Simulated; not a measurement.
YTaN₃:
```
YTaN3
1.0
    2.80957     1.62211     4.67846
   -2.80957     1.62211     4.67846
    0.00000    -3.24422     4.67846
Y Ta N
2 2 6
Direct
  0.52337   0.52337   0.52337
  0.02337   0.02337   0.02337
  0.79239   0.79239   0.79239
  0.29239   0.29239   0.29239
  0.96167   0.14004   0.56421
  0.56421   0.96167   0.14004
  0.14004   0.56421   0.96167
  0.06421   0.64004   0.46167
  0.64004   0.46167   0.06421
  0.46167   0.06421   0.64004
```

Relaxed with r²SCAN. Special points in fractions of this cell's reciprocal vectors: Γ (0.000, 0.000, 0.000); T (0.500, 0.500, 0.500); H2 (0.753, 0.247, 0.500); H0 (0.500, -0.247, 0.247); L (0.500, 0.000, 0.000); S0 (0.373, -0.373, 0.000); S2 (0.627, 0.000, 0.373); F (0.500, 0.000, 0.500).

Problem. List the band energies nearest the Fermi level at these points for r²SCAN with spin–orbit coupling in a plane-wave PAW code.

Solution. In eV from the Fermi level; about four levels below and three above (degenerate sets whole), none deeper than 8.9 eV; points with the same levels are listed once.

| k | below | above |
|---|---|---|
| Γ | -0.48 -0.48 -0.03 -0.03 | 0.07 0.07 0.19 0.19 |
| T | -0.45 -0.45 -0.45 -0.45 | 4.25 4.25 4.33 4.33 4.33 4.33 |
| H2 | -0.17 -0.17 -0.12 -0.12 | 3.44 3.44 3.61 3.61 |
| L | -0.48 -0.48 -0.46 -0.46 | 0.12 0.12 0.13 0.13 |
| S0 | -0.62 -0.56 -0.20 -0.17 | 0.22 0.28 2.92 |
| F | -0.65 -0.65 -0.26 -0.26 | 0.07 0.07 0.24 0.24 |

Space group R3c. The start of the workflow was typed in or built on a structure type; neither database checked (COD, Materials Project) lists it. Whether it is the stable phase at ambient conditions was not checked. The cell was relaxed with r²SCAN under the symmetry of its start; whether a distortion lowers the energy is not shown. The run is not spin-polarised.

Potentials: the earlier of the program's two PAW sets. The files were generated under PBE; for other functionals the program regenerates the frozen cores, and for LDA and PBEsol the local potential too.
